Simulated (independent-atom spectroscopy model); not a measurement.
## Angle-resolved photoemission from 0.8 nm TiN on GaAs

Simulated: angle-resolved photoelectron peak ratio of a uniform film on a substrate, with effective attenuation lengths from TPP-2M inelastic mean free paths (nominal band gaps) corrected for elastic scattering by the single-scattering albedo, Dirac-Hartree-Slater cross sections, magic-angle geometry in the dipole approximation. Angles are from the surface normal. Film TiN (5.1 g/cm³) on GaAs (5.32 g/cm³), photon energy 1253.6 eV, peaks Ti 2p3/2 (film) and As 3p3/2 (substrate).

Attenuation lengths: 1.33 nm for the film peak in the film, 1.77 nm for the substrate peak in the film and 1.98 nm in the substrate.

The ratio is R = R∞·[1 − exp(−d/(L_f cos θ))]/exp(−d/(L_s cos θ)), with L_f and L_s the first two lengths and R∞ = 3.187 the ratio of the bulk signals, which holds the third.

| emission angle (°) | film/substrate ratio |
| --- | --- |
| 0 | 2.26 |
| 10 | 2.30 |
| 20 | 2.43 |
| 30 | 2.68 |
| 40 | 3.12 |
| 45 | 3.45 |
| 50 | 3.90 |
| 55 | 4.54 |
